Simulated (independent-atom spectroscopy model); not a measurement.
Calculated: angle-resolved photoelectron peak ratio of a uniform film on a substrate, with effective attenuation lengths from TPP-2M inelastic mean free paths (nominal band gaps) corrected for elastic scattering by the single-scattering albedo, Dirac-Hartree-Slater cross sections, magic-angle geometry in the dipole approximation. Angles are from the surface normal. Film SnO₂ (6.85 g/cm³) on SiC (3.21 g/cm³), photon energy 9251.7 eV, peaks Sn 2p3/2 (film) and Si 1s (substrate).

Attenuation lengths: 6.26 nm for the film peak in the film, 8.40 nm for the substrate peak in the film and 11.2 nm in the substrate.

Q: The model is R = R∞·[1 − exp(−d/(L_f cos θ))]/exp(−d/(L_s cos θ)), with L_f and L_s the lengths of the film and substrate peaks in the film, and R∞ = 2.105 the ratio of the two bulk signals. How thick is the film?

```
emission angle (°)  film/substrate ratio
                 0                 0.288
                10                 0.293
                20                 0.308
                30                 0.335
                40                 0.380
                45                 0.414
                50                 0.457
                55                 0.516
```

A: d = 0.83 nm. At normal emission 1 − exp(−d/L_f) = 0.124 and exp(−d/L_s) = 0.906, which gives R ≈ 0.288.
